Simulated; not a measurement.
Here is the system:

AgF:
```
CELL_PARAMETERS angstrom
      0.00000     2.51147     2.51147
      2.51147     0.00000     2.51147
      2.51147     2.51147     0.00000
ATOMIC_POSITIONS crystal
  Ag 0.00000 0.00000 0.00000
  F  0.50000 0.50000 0.50000
```

This is the PBE-relaxed structure.

Question: All from the unnamed program at the PBE level (PAW), unless another level is named. Give the bulk modulus (Birch–Murnaghan fit).

Answer: 57.8 GPa.

Question: Next, the zero-point energy?

Answer: 19.2 meV/atom.

Space group Fm-3m (rock salt). The workflow started from a Materials Project entry (that database holds measured and hypothetical structures alike); the Crystallography Open Database files this formula in space group No. 225, but the cells were not matched. Its standing as an ambient phase is unchecked. The PBE relaxation kept the symmetry of its start; phonons on a q-mesh show no instability. The run is not spin-polarised.

Potentials: the later of the program's two PAW sets.
